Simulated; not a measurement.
## YAgAs$_{2}$: reading a single point

```
CELL_PARAMETERS angstrom
4.05030 0.00000 0.00000
0.00000 4.05030 0.00000
0.00000 0.00000 10.27604
ATOMIC_POSITIONS crystal
Y 0.25000 0.25000 0.23632
Y 0.75000 0.75000 0.76368
As 0.75000 0.25000 0.00000
As 0.25000 0.75000 0.00000
As 0.75000 0.75000 0.33565
As 0.25000 0.25000 0.66435
Ag 0.75000 0.25000 0.50000
Ag 0.25000 0.75000 0.50000
```

The numbers come from plane-wave PAW DFT: PBE, no spin polarisation, 420 eV, 8×8×4 Γ-centred k points, fermi-dirac occupations (width 0.1105 eV). Nothing was relaxed.

Where is the largest force?

The largest is on As5 (and as large on other atoms): 1.61 eV/Å, components (0.00, 0.00, -1.61). It makes 130° with the line to a nearest neighbour, Ag7 at 2.64 Å.

Describe some of the short contacts.

As–Ag at 2.64 Å: least valence density 0.36 e/Å³ and ELF 0.30 there. As–As at 2.86 Å: least valence density 0.26 e/Å³ and ELF 0.46 there. Ag–Ag at 2.86 Å: least valence density 0.23 e/Å³ and ELF 0.16 there. Both are smooth PAW fields, read partly inside the augmentation spheres.

What does the stress say?

The pressure is 0.3 GPa (compression positive), so with the atoms held at these fractions the cell is close to zero pressure; the forces are large, so a full relaxation may end otherwise. The principal stresses -0.3, -0.3, 1.3 GPa differ, so its shape would change too.

How is the charge shared?

Bader charges in e: Y +1.69, Ag -0.10, As -0.95 to -0.63. In the mean Y gives up most and As takes most.

What happens at the Fermi level?

It is a metal, with about 1.6 states/eV a cell as the mean within 0.25 eV of the Fermi level, mostly As p (64 %) and Y d (21 %).

Is it stable against the elements?

-0.71 eV an atom against the elements' usual phases (free molecules for gases, crystals otherwise, with no correction for O₂ or N₂), so it is bound against them; other compounds may still compete. Relaxing would lower it.

Origin: a known structure type with other elements, at an estimated volume, so it need not be a known compound. Caveats: atoms or cell far from equilibrium.

Time and hardware: the run behind this (8 atoms in its input) took 91 s of wall time on one thread (processor not recorded). The program was a development build.
